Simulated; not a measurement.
Input and command of a calculation (plane waves; scalar-relativistic PAW potentials unless the input names others):

```yaml
crystal:
  lattice:
    - [4.7472144723, 0.0, 0.0]
    - [0.0, 4.7472144723, 0.0]
    - [0.0, 0.0, 4.7472144723]
  atoms:
    - { symbol: In, position: [0.5, 0.5, 0.0] }
    - { symbol: In, position: [0.5, 0.0, 0.5] }
    - { symbol: In, position: [0.0, 0.5, 0.5] }
    - { symbol: Sb, position: [0.0, 0.0, 0.0] }
basis:
  ecutwfc: 420
kpoints:
  mp_grid: { grid: [10, 10, 10] }
hamiltonian:
  xc: pbesol
scf:
  occupations: { method: gaussian, width: 0.1 }
  max_iter: 75
output:
  forces: true
  eigenvalues: true
  stres: true
relax:
  adjacent_minimum: "off"
  f_tol: 0.005
  max_steps: 50
  cell: { stress_tol: 0.05 }
```

```bash
dft run input.yaml --threads 1 --pin off --max-ram 2560MiB --backend cpu --events-out ev --progress --plain --runs-dir out
```

Will this input run?

The program refuses it, because of a misspelt key (the key output.stress typed as stres). With the key spelt rightly it is accepted.

Abridged log:
```
Error: YAML parse error: error: line 23 column 3: unknown field `stres`, expected one of write_density, write_potential, write_potential_components, volumetric_format, write_bands, fatbands, populations, hubbard, elf, band_densities, bader, dos, optics, efg, charged_corrections, wannier, polarization, topological_invariants, transmission, current_voltage, crpa, pair_interaction, rpa_energy, embedding, core_levels, xc_energy_on_converged_density, boltztrap, local_orbitals, orbitals, eigenstates, states_by_energy, atomic_orbital_hamiltonian, active_space, given_orbital_levels, support_matrices,  ...
  --> <input>:23:3
   |
21 |   forces: true
22 |   eigenvalues: true
23 |   stres: true
   |   ^ unknown field `stres`, expected one of write_density, write_potential, write_potential_components, volumetric_format, write_bands, fatbands, populations, hubbard, elf, band_densities, bader, dos, optics, efg, charged_corrections, wannier, polarization, topological_invariants, transmission, current_voltage, crpa, pair_interaction, rpa_energy, embedding, core_levels, xc_energy_on_converged_density, boltztrap, local_orbitals, orbitals, eigenstates, states_by_energy, atomic_orbital_hamiltonian, active_space, given_orbital_levels, support_matrices, forces, stress, cutoff_correction, eigenv ...
24 | relax:
25 |   adjacent_minimum: "off"
   |
```